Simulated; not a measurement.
### Question
ZnAu (CsCl type, Pm-3m) is relaxed with PBEsol in a plane-wave PAW code. What lattice parameters of the conventional cell result?

### Answer
a = 3.129 Å.

Symmetry was held in the PBEsol relaxation; of distortions, only those at the zone centre were tested. Scalar-relativistic: spin–orbit coupling is off unless named, which matters more the heavier the elements.

Potentials: the later of the program's two PAW sets.
